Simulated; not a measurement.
KSn and its competing phases

All numbers below come from DFT PBE, scalar-relativistic, plane waves, PAW. Settings: cutoff 420 eV, Γ-centred meshes spaced at most about 0.3 Å⁻¹, and about 0.25 Å⁻¹ or finer for metals (2π included), Gaussian smearing. No spin polarisation.

Formation energies are uncorrected and refer to the elements' standard structures at the same level. The references include grey tin.

Temperature and zero-point effects are left out.

The competitors are the elements and 5 reference phases of this chemical system (from databases or known types: K3Sn, K4Sn23, K4Sn9, KSn, KSn2), relaxed at the same level; other known phases may be missing.

The candidate was reached from: TePd type (P6_3/mmc).

```
CELL_PARAMETERS angstrom
6.11519 0.00000 0.00000
-3.05759 5.29591 0.00000
0.00000 0.00000 5.76118
ATOMIC_POSITIONS crystal
K 0.33333 0.66667 0.25000
K 0.66667 0.33333 0.75000
Sn 0.00000 0.00000 0.00000
Sn 0.00000 0.00000 0.50000
```

Problem. Where does it stand against these competitors?

Solution. Not the lowest form: another structure of the same formula lies lower. Its formation energy is -0.110 eV/atom. The lowest competing phase at this composition is this:

```json
{"phase": "KSn", "space group": "I4_1/acd (No. 142)", "source": "Materials Project", "share of atoms": "1.0000", "ΔE_f (eV/atom)": "-0.302"}
```

The candidate lies 192 meV/atom above this phase. The candidate matches no cell in the subsets of the Crystallography Open Database and the Materials Project at hand. It is metastable at best. Whether it is a true minimum wasn't tested by phonons.
